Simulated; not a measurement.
PdCl2 in space group Pnnm (No. 58; Pd on 2b, Cl on 4g), the unnamed program at the LDA level (PAW), all energies at zero smearing, with the estimated change up to a 700 eV cutoff added, with one set of potentials and settings (totals compare only within such a set). Cell of 6 atoms (2 Pd, 4 Cl): -17868.006 eV.

```json
[
 {"element": "Pd", "reference phase": "Fm-3m, 1 atoms in the cell", "E (eV/atom)": "-6844.5892"},
 {"element": "Cl", "reference phase": "Cmce, 4 atoms in the cell", "E (eV/atom)": "-1044.0601"}
]
```

Formation energy per atom, worked out: (-17868.006 − 2×(-6844.5892) − 4×(-1044.0601))/6 = -0.431 eV/atom (-42 kJ per mol of atoms), at 0 K, without zero-point energy or fitted corrections.

The first step of the workflow began from a Materials Project structure, measured or hypothetical; the Crystallography Open Database files this formula in space group No. 58, but the cells were not matched. Its standing as an ambient phase is unchecked. The LDA relaxation kept the symmetry of its start; its stability against distortions is not shown here. No spin polarisation was allowed. A crystal of weakly bound chains computed without a dispersion correction: the cell and the soft elastic constants depend strongly on that. The references are the lowest solids computed at this level, not always the standard phases (solids in place of the gases).

Potentials: the later of the program's two PAW sets.
